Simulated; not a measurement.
A short materials screen. Surface loss at microwave frequencies, Drude damping in the near infrared and electronic heat conduction all follow from the resistivity and the plasma energy of a metal.

The yardstick is fcc Al. Frequency 30 GHz, photon energy 1.2 eV, T = 300 K, Lorenz number 2.44×10⁻⁸ WΩ/K². All rows are cubic metals, run without spin polarisation.

Methods, by column: resistivity, plasma energy, N(E_F): PBEsol, Boltzmann equation with harmonic phonons, 300 K, mean over directions.

Whether these are the forms stable at ambient conditions was not checked: Be2B (Fm-3m, cF12); IrSn2 (Fm-3m, cF12); TiZn3 (Cu3Au type); NbH2 (fluorite). No claim is made that these are known or stable phases: CuAl2 (Fm-3m, cF12). Spin–orbit coupling is left out unless named.

```tsv
crystal	ρ (μΩ·cm)	ħω_p (eV)	N(E_F) (states/eV/atom)
Be2B (Fm-3m, cF12)	4.8	8.9	0.25
fcc Al, reference	2.3	12.4	0.40
CuAl2 (Fm-3m, cF12)	4.1	7.9	0.28
IrSn2 (Fm-3m, cF12)	16	5.9	0.47
TiZn3 (Cu3Au type)	22	4.6	0.86
NbH2 (fluorite)	11	6.0	0.30
```

Definitions used: R_s = √(πfμ₀ρ) = 6.283 mΩ × √(f ρ); ħγ = ħε₀ω_p²ρ = 0.1345 meV × (ħω_p)² ρ; quality = ω/γ; κ_e = L₀T/ρ = 732/ρ.

Q: Compute surface resistance, damping ħγ, Drude quality and electronic κ for IrSn2 (Fm-3m, cF12), showing the steps.

A: 
R_s = 6.283 × √(30 × 16) = 140 mΩ; ħγ = 0.1345 × 5.9² × 16 = 74.9 meV; Drude quality: 1200/74.9 = 16; κ_e = 732/16 = 46 W/(m·K).

Q: Which order results for Drude quality (highest first)?

A: The same steps for every row:

```tsv
crystal	surface resistance (mΩ)	damping ħγ (meV)	Drude quality	electronic κ (W/(m·K))
Be2B (Fm-3m, cF12)	75	51.1	23	150
fcc Al, reference	52	47.6	25	320
CuAl2 (Fm-3m, cF12)	70	34.4	35	180
IrSn2 (Fm-3m, cF12)	140	74.9	16	46
TiZn3 (Cu3Au type)	160	62.6	19	33
NbH2 (fluorite)	110	53.3	23	67
```

In order of Drude quality, highest first: CuAl2 (Fm-3m, cF12) (35 ± 6.6), fcc Al (25 ± 4.7) ≈ Be2B (Fm-3m, cF12) (23 ± 4.4) ≈ NbH2 (fluorite) (23 ± 4.3) ≈ TiZn3 (Cu3Au type) (19 ± 3.6) ≈ IrSn2 (Fm-3m, cF12) (16 ± 3.0). The ± follows from allowances picked for this note (resistivity 12 %, plasma energy 4 %, 12 % for the model), carried to first order and added in quadrature; ≈ joins neighbours closer than their two ± added in quadrature. At the edge of that rule, so that a last digit could turn the call: fcc Al and TiZn3 (Cu3Au type). 1 of the 5 others clearly beat the reference on this figure.

Q: How does resistivity vary with N(E_F) across these crystals?

A: The usual expectation is that resistivity rises with N(E_F) (a high density of slow d states gives more final states to scatter into without carrying much current). These rows show that weakly (rank correlation 0.60 over 6 rows); without fcc Al it is 0.90.

Only phonon scattering is included, so films lose more. Interband absorption, often the larger optical loss, is outside the Drude quality. Resistivities move by up to 12 % from half the mesh. The rows are a sample of cubic metals; oxides, V to Ni (no spin in these runs) and Tl, Pb, Bi were not drawn. Limits of the draw: cubic metals without O, V to Ni, Tl, Pb or Bi. As a rule kept out of such tables: 4f compounds, open-shell compounds run without a Hubbard term, cells found unstable in the tests at hand, cells close to a higher symmetry, and runs set to a pressure or over 12 % in volume from the crystal's fullest run.
